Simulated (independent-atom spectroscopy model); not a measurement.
Electron backscattering and penetration of EuSi₃Ni

Material: EuSi₃Ni, density 5.999 g/cm³ (from a DFT-relaxed cell). Monte Carlo simulation with 6000 electron tracks, free-atom Dirac elastic cross sections and the Joy-Luo stopping power; no straggling, secondaries or channelling.

Beam tilt 45° from the normal.

| beam (keV) | backscatter coefficient | mean exit energy / beam energy | depth holding 99 % of tracks (nm) | median deposition depth (nm) | radius holding 90 % of exits (nm) |
| --- | --- | --- | --- | --- | --- |
| 7 | 0.44 | 0.74 | 270 | 72 | 160 |
| 20 | 0.45 | 0.75 | 1400 | 400 | 860 |
| 50 | 0.46 | 0.76 | 6500 | 1900 | 3900 |

Run: 2.2 s of CPU time on 1 thread of Intel(R) Xeon(R) Processor @ 2.60GHz (shared host), peak memory 0.87 GiB.
